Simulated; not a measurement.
A decomposition energy, worked out: CrB4Pb

Theory: DFT PBE, scalar-relativistic, plane waves, PAW. Settings: cutoff 420 eV, Γ-centred meshes spaced at most about 0.3 Å⁻¹, and about 0.25 Å⁻¹ or finer for metals (2π included), Gaussian smearing. Spin is collinear in cells that carry moments; the others ran without spin or lost their moments.

The zero of energy is the elements' standard structures at the same level; no fitted shifts are applied.

Temperature and zero-point effects are left out. Weakly bound directions are ill-defined at this level, which has no dispersion term (CrB4Pb P6/mmm). Spin–orbit coupling, which can matter for Pb, is left out. Another magnetic order may lie lower.

A trial structure of CrB4Pb (reached from: Pb between sheets of the MB2-sandwich type, stage 1; relaxed: space group P6/mmm (No. 191), a = 3.012 Å, c = 8.586 Å) has a formation energy of 0.177 eV/atom. It holds B–B nets (shortest 1.74 Å). At its composition the lowest mixture among the elements and 8 reference phases computed alike (known compounds that weren't computed, and may change it: CrPb2) consists of these:

```tsv
phase	source	ΔE_f (eV/atom)
Pb (solid)	element	-0.007
CrB4 (Pnnm)	Materials Project	-0.312
```

The lowest database cell of Pb (-0.007) lies slightly below the reference, hence the non-zero entry.

Task: Write the balanced decomposition and find its energy per atom, per formula unit and per mole of formula units.

Result: Balancing Cr, B and Pb gives CrB4Pb → Pb + CrB4. The left side holds 6 atoms, and the products take 1/6 (Pb) and 5/6 (CrB4) of them. The mixture therefore lies at 1/6 × (-0.007) + 5/6 × (-0.312) = -0.261 eV/atom. The reaction energy is -0.261 − (0.177) = -0.438 eV/atom. Times 6 atoms that is -2.628 eV per CrB4Pb, and times 96.485 it is -254 kJ per mole of CrB4Pb. Decomposition is downhill, so the trial structure is unstable against this mixture.
